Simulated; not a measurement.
# How far is this ZnO from the hull?

Method: DFT PBE, scalar-relativistic, plane waves, PAW. All cells share a 420 eV cutoff and Γ-centred k meshes spaced at most about 0.3 Å⁻¹ (2π included). No spin polarisation.

Formation energies are uncorrected and refer to the elements' standard structures at the same level (O₂ as a molecule).

These are static total energies at zero pressure.

The competitors are the elements and 3 reference phases of this chemical system (from databases or known types: Zn5O12, ZnO, ZnO2), relaxed at the same level; other known phases may be missing.

The candidate was reached from: 3-connected net, two elements alternating, changed on relaxing.

```
Zn O
1.0
     3.34997    0.00000    0.00000
     0.00000   10.15168    0.00000
     0.00000    0.00000    4.75182
Zn O
6 6
Direct
  0.50000 0.85147 0.10749
  0.50000 0.14853 0.10749
  0.00000 0.00000 0.61131
  0.50000 0.50000 0.38869
  0.00000 0.35147 0.89251
  0.00000 0.64853 0.89251
  0.50000 0.00000 0.37433
  0.00000 0.84804 0.87196
  0.00000 0.15196 0.87196
  0.50000 0.34804 0.12804
  0.50000 0.65196 0.12804
  0.00000 0.50000 0.62567
```

Task: Is it stable, and against what?

Result: Not the lowest form: another structure of the same formula lies lower. Its formation energy is -1.334 eV/atom. The lowest competing phase at this composition is this:

| phase | space group | source | share of atoms | ΔE_f (eV/atom) |
| --- | --- | --- | --- | --- |
| ZnO | P6_3mc (No. 186) | COD | 1.0000 | -1.424 |

The candidate lies 90 meV/atom above this phase. The candidate matches no cell in the subsets of the Crystallography Open Database and the Materials Project at hand. It is metastable at best. Checks: phonons real on a 2×1×2 q mesh, imaginary between its points (to 18i cm⁻¹, which can come from the interpolation).
